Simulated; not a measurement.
**Ac₃Co in the antiAuCu3 structure**

Level of theory: DFT, PBEsol, scalar-relativistic, collinear spin; plane waves to 600 eV with PAW datasets, 6×6×6 k-mesh, Gaussian smearing of 0.05 eV; PAW files: the program's generated set soft_2.

```cif
data_structure
_symmetry_space_group_name_H-M 'Pm-3m'
_symmetry_Int_Tables_number 221
_cell_length_a 5.0556
_cell_length_b 5.0556
_cell_length_c 5.0556
_cell_angle_alpha 90.000
_cell_angle_beta 90.000
_cell_angle_gamma 90.000
_cell_volume 129.22
loop_
_atom_site_label
_atom_site_type_symbol
_atom_site_symmetry_multiplicity
_atom_site_Wyckoff_symbol
_atom_site_fract_x
_atom_site_fract_y
_atom_site_fract_z
_atom_site_occupancy
Ac1 Ac 3 c 0.00000 0.50000 0.50000 1
Co1 Co 1 a 0.00000 0.00000 0.00000 1
```

The cell came from substitution into a structure type; no database entry of this phase was matched, which doesn't show that none exists.

Magnetic state: ferromagnetic, site spin moments Co 1.53 μB.

Q: Which orbitals carry the states at the Fermi level, and how many states are there?

A: Within 0.1 eV of it: Ac 6d 47 %, Co 3d 40 % (shares among the projected shells; no valence p shell of Ac is among them; no valence p shell of Co is among them). The density of states at the Fermi level is about 7 states/eV per cell, averaged over 0.3 eV.

Density of states (tetrahedra, averaged over 0.3 eV; states/eV per cell of 4 atoms; energy in eV from the Fermi level; projections on Löwdin-orthogonalised atomic orbitals, summed over sites):

```
    E  total  Ac 5f down  Ac 5f up  Ac 6d down  Ac 6d up  Co 3d up
-4.60    0.0         0.0       0.0         0.0       0.0       0.0
-4.30    0.2         0.0       0.0         0.0       0.0       0.0
-4.00    0.3         0.0       0.0         0.0       0.0       0.0
-3.70    0.4         0.0       0.0         0.0       0.0       0.0
-3.40    0.6         0.0       0.0         0.1       0.1       0.0
-3.10    1.2         0.0       0.0         0.3       0.3       0.0
-2.80    2.2         0.0       0.0         0.5       0.5       0.0
-2.50    2.2         0.1       0.1         0.5       0.5       0.0
-2.20    2.7         0.0       0.1         0.5       0.8       0.6
-1.90    8.7         0.1       0.1         1.0       1.6       4.7
-1.60   11.0         0.0       0.2         0.9       0.8       8.1
-1.30    4.2         0.1       0.0         1.8       0.4       0.5
-1.00    5.3         0.2       0.1         2.1       0.9       0.3
-0.70    5.9         0.2       0.2         1.5       1.5       0.4
-0.40    8.5         0.3       0.2         1.2       2.2       0.5
-0.10    7.6         0.3       0.2         1.0       1.9       0.3
 0.20    7.2         0.3       0.3         1.7       2.0       0.2
 0.50    6.3         0.4       0.3         2.1       1.6       0.1
 0.80    5.4         0.4       0.4         1.7       1.6       0.1
 1.10    4.3         0.4       0.4         1.4       1.3       0.0
 1.40    5.3         0.5       0.6         1.7       1.8       0.0
 1.70    5.3         0.6       0.7         1.5       1.6       0.1
 2.00    3.8         0.6       0.6         1.1       0.9       0.0
 2.30    4.2         0.7       0.8         0.9       1.0       0.0
 2.60    3.8         0.7       0.7         1.0       0.9       0.0
 2.90    5.8         1.5       1.5         1.0       1.1       0.0
 3.20    6.0         1.7       1.6         1.0       1.0       0.0
 3.50    6.1         1.8       1.8         0.8       0.9       0.0
 3.80    8.2         2.7       2.7         1.0       1.0       0.0
 4.10    9.4         3.4       3.3         0.9       1.0       0.0
 4.40   13.0         5.0       4.9         1.1       1.1       0.0
 4.70   12.4         4.8       4.7         1.0       0.9       0.0
 5.00   10.3         4.0       4.1         0.8       0.8       0.0
 5.30    7.0         2.6       2.6         0.6       0.6       0.0
 5.60   11.3         4.1       4.1         1.3       1.2       0.0
 5.90   15.8         6.5       6.4         1.2       1.3       0.0
```

Scalar-relativistic only: spin–orbit splittings of the heavy atoms' levels are missing. The run wasn't fully tested for a lower electronic state. Site moments are of spin, integrated over atomic spheres. No antiparallel order was tried.

The run behind this (4 atoms in its input, 3 SCF iterations) needed 68 s on 4 threads (processor not recorded). The program was a development build.
